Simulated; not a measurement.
Data:

CdIn$_{2}$Te$_{4}$:
```
CELL_PARAMETERS angstrom
     -3.20384     3.20384     6.35001
      3.20384    -3.20384     6.35001
      3.20384     3.20384    -6.35001
ATOMIC_POSITIONS crystal
  Cd 0.00000 0.00000 0.00000
  In 0.50000 0.50000 0.00000
  In 0.75000 0.25000 0.50000
  Te 0.36676 0.41082 0.50414
  Te 0.58918 0.09332 0.95594
  Te 0.90668 0.86262 0.49586
  Te 0.13738 0.63324 0.04406
```

This is the PBE-relaxed structure. Cartesian axes are those of the cell as given.

Question: All from PBE (plane waves, PAW), unless another level is named. Give the hole effective mass, band 2 of 2 at the edge.

Answer: 0.090 along x, 0.57 along z (mₑ).

Question: And the band gap?

Answer: 0.84 eV (direct).

Question: Give the electron effective mass.

Answer: 0.089, 0.089, 0.12 mₑ (principal values).

Question: And the weight of the valence-edge state by species (Voronoi cells)?

Answer: Te 86 %, In 9 %, Cd 5 %.

Space group I-4. The workflow started from an entry of the Crystallography Open Database (COD). Whether it is the stable phase at ambient conditions was not checked. The PBE relaxation kept the symmetry of its start; its stability against distortions is not shown here. Spin–orbit coupling is left out wherever it is not named.

Potentials: the later of the program's two PAW sets.
